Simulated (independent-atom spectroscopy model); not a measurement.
Model calculation of the angle-resolved photoelectron peak ratio of a uniform film on a substrate, with effective attenuation lengths from TPP-2M inelastic mean free paths (nominal band gaps) corrected for elastic scattering by the single-scattering albedo, Dirac-Hartree-Slater cross sections, magic-angle geometry in the dipole approximation. Angles are from the surface normal. Film Si (2.21 g/cm³) on InP (4.81 g/cm³), photon energy 1486.7 eV, peaks Si 2s (film) and In 3d5/2 (substrate).

Attenuation lengths: 2.79 nm for the film peak in the film, 2.26 nm for the substrate peak in the film and 1.98 nm in the substrate.

Problem. The model is R = R∞·[1 − exp(−d/(L_f cos θ))]/exp(−d/(L_s cos θ)), with L_f and L_s the lengths of the film and substrate peaks in the film, and R∞ = 0.2458 the ratio of the two bulk signals. How thick is the film?

```
emission angle (°)  film/substrate ratio
                 0                 0.382
                10                 0.392
                20                 0.424
                30                 0.489
                40                 0.612
                45                 0.714
                50                 0.866
                55                  1.11
```

Solution. d = 2.3 nm. At normal emission 1 − exp(−d/L_f) = 0.561 and exp(−d/L_s) = 0.361, which gives R ≈ 0.382.
